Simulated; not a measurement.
A starting guess for HfN:

```yaml
crystal:
  lattice:
    - [3.10559, 0.00000, 0.00000]
    - [0.00000, 3.10559, 0.00000]
    - [0.00000, 0.00000, 3.10559]
  atoms:
    - { symbol: Hf, position: [0.00000, 0.00000, 0.00000] }
    - { symbol: N, position: [0.50000, 0.50000, 0.50000] }
```

Task: What pressure does plane-wave PAW r²SCAN find here?

Result: -40.5 GPa.

Task: Cell and atoms are relaxed under the start's symmetry. What changes?

Result: The volume shrinks by 26.4 % and the energy changes by -654 meV/atom; space group Pm-3m. Structure at the end of this first relaxation, on a coarse k-mesh:
```yaml
crystal:
  lattice:
    - [2.80435, 0.00000, 0.00000]
    - [0.00000, 2.80435, 0.00000]
    - [0.00000, 0.00000, 2.80435]
  atoms:
    - { symbol: Hf, position: [0.00000, 0.00000, 0.00000] }
    - { symbol: N, position: [0.50000, 0.50000, 0.50000] }
```

A made-up cell: these elements were put on the sites of a structure type; neither database checked (COD, Materials Project) lists it. It is not the phase usual at ambient conditions (space group No. 225). Symmetry was held in the r²SCAN relaxation; whether a distortion lowers the energy is not shown. No spin polarisation was allowed. Scalar-relativistic: spin–orbit coupling is off unless named, which matters more the heavier the elements.

Potentials: the later of the program's two PAW sets.
